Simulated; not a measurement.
Sc: a scan of SCF settings

Sc is taken as an experimental structure (space group P6_3/mmc), 2 atoms in the cell. Source: COD entry 1538062; it may be a high-temperature, high-pressure or metastable form.

```yaml
crystal:
  lattice:
    - [3.29600, 0.00000, 0.00000]
    - [-1.64800, 2.85442, 0.00000]
    - [0.00000, 0.00000, 5.27500]
  atoms:
    - { symbol: Sc, position: [0.33333, 0.66667, 0.25000] }
    - { symbol: Sc, position: [0.66667, 0.33333, 0.75000] }
```

Atoms are numbered from 1 in the order listed.

Computed with DFT, PBE, PAW, plane waves, scalar-relativistic.

```
Plane-wave cutoff : 420 eV
k-point mesh      : 8×8×5 (Γ-centred)
Occupations       : Gaussian smearing, 0.05 eV
Spin              : off
```

The starting density is a sum of atomic densities corrected by a trained network, so it is already close to self-consistency.

Launched as:
```sh
dft run input.yaml --threads 2 --pin off --max-ram 5120MiB --backend cpu --events-out ev --progress --plain --runs-dir out
```

Machine: 2 threads of Intel(R) Xeon(R) 6975P-C (Granite Rapids), with other jobs on the host.

Each row changes the named settings. The search for lower states is off throughout, and rows that name a mixer don't switch to direct minimisation unless they say so. “A, then B” is a new run with the settings A changed by B. Counts include iterations that the program adds to test a close or to solve more bands, and some failed runs stop two short of their limit.

| settings | iteration limit | outcome | wall time (s) | result against the default run |
| --- | --- | --- | --- | --- |
| default SCF settings | default | converged in 6 iterations | 0.74 | reference |
| direct minimisation | 150 | converged in 5 iterations | 1.2 | the same free energy |
| density-residual threshold 1e-3 eV | default | converged in 6 iterations | 0.58 | the same free energy, the program's other tests kept it going past the loose threshold |
| Broyden, β 0.3, history 4, no preconditioner | 100 | converged in 6 iterations | 0.65 | the same free energy |
| Anderson, β 1.0, history 4, no preconditioner | 100 | converged in 6 iterations | 0.66 | the same free energy |
| Broyden, β 0.5, history 4, no preconditioner | 100 | converged in 5 iterations | 0.45 | the same free energy |
| linear mixing, β 0.7, Kerker | 100 | converged in 10 iterations | 0.48 | the same free energy |
| Broyden, β 0.7, preconditioner local Kerker | 100 | converged in 5 iterations | 0.4 | the same free energy |
| Broyden, β 0.1, history 3, no preconditioner | 100 | converged in 7 iterations | 0.43 | the same free energy |
| negative smearing width | default | input refused | 0.02 | invalid value for `scf.occupations.width`: must be finite and ≥ 0; got -0.1 eV |

With the default settings (MSR1 mixing, preconditioner Kerker) the run converges, with no gap on the k-mesh. 1 of 10 runs gave no result.
